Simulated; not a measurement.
## SiC: computed property card

SiC:
Space group Fm-3m (No. 225); a = b = c = 4.0333 Å, α = β = γ = 90.00°

```csv
atom,site,symmetry,x,y,z
Si,4a,m-3m,0.0000,0.0000,0.0000
C,4b,m-3m,0.5000,0.5000,0.5000
```
(The calculation used a cell of 2 atoms; values per cell refer to that cell.)

Space group Fm-3m (No. 225), rock salt; conventional cell a = b = c = 4.033 Å, α = β = γ = 90.00°.

Method: PBEsol (plane waves, PAW). The cell and atoms are relaxed at this level. Other levels are named where they apply.

Cell and energy:

Volume per atom: 8.20 Å³
Density: 4.06 g/cm³
Formation energy from the elements (no fitted shifts): 394 meV/atom

Electronic structure:

* **Electronic character**: metallic (no gap)
* **Density of states at the Fermi level**: 0.18 states/eV per atom (mean over ±0.08 eV)

Mechanics:

- Bulk modulus (Birch–Murnaghan fit): 257 GPa
- Pressure derivative B′: 4.4
- Elastic constants (relaxed ions, GPa): C11 = 429, C12 = 173, C44 = 323
- Mechanical stability: stable (all eigenvalues of C positive)
- Hill bulk and shear moduli: 259 and 223 GPa
- Young's modulus: 520 GPa
- Poisson's ratio: 0.17
- Debye temperature from the elastic constants: 1200 K

Phonons:

- Highest zone-centre frequency: 420 cm⁻¹
- Zone-centre stability: no imaginary mode at Γ

This is a known high-pressure phase of the composition, computed here at zero pressure and temperature. Symmetry was held in the PBEsol relaxation. Its formation energy is positive at this level, so the cell may be metastable or incomplete. As this level gives no gap, shear constants depend on the k-mesh and smearing (Fermi–Dirac, 0.1 eV here). As this level gives no gap, phonon frequencies hold no LO–TO term and depend on the k-mesh and smearing (Fermi–Dirac, 0.1 eV here). On the denser mesh and wider smearing of the elastic run this cell carries a stress of 0.3 GPa. The references are the lowest solids computed at this level, not always the standard phases.

Potentials: the earlier of the program's two PAW sets. The files were generated under PBE; for other functionals the program regenerates the frozen cores, and for LDA and PBEsol the local potential too.
